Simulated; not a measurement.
CaC₂ in space group C2/m (No. 12; Ca on 4i, C on 4i, C on 4i), the unnamed program at the PBE level (PAW). The conduction-band minimum lies at L2, with 2 equivalent valleys. Second derivatives d²E/dk² of the lowest band at one valley (eV·Å²), along Cartesian directions:

```csv
direction,d²E/dk²
[100],17.43
[010],11.63
[001],13.85
[110],20.19
[101],12.55
[011],17.62
```

Question: Find the principal effective masses, the density-of-states mass and the conductivity mass.

Answer: Off-diagonal terms follow from H_xy = H[110] − (H_xx + H_yy)/2, and m*/mₑ = 7.620 eV·Å² over each eigenvalue: 0.36, 0.44, 1.7. One valley's DOS mass (m₁m₂m₃)^(1/3) = 0.64, conductivity mass 3/(Σ 1/mᵢ) = 0.53 mₑ.

Question: What effective density of states Nc follows at 300 K for parabolic valleys?

Answer: Nc = 2.509e19 × 2 × (0.64)^(3/2) ≈ 2.6e19 cm⁻³.

The first step of the workflow began from a Materials Project structure, measured or hypothetical; the Crystallography Open Database copy checked does not list it. COD files the formula under space group No. 2, so this cell is another polymorph or a model. Whether it is the stable phase at ambient conditions was not checked. The PBE relaxation kept the symmetry of its start; its stability against distortions is not shown here.

Potentials: the later of the program's two PAW sets.

Edges and masses are those of Kohn–Sham bands, whose gap is no quasiparticle gap.
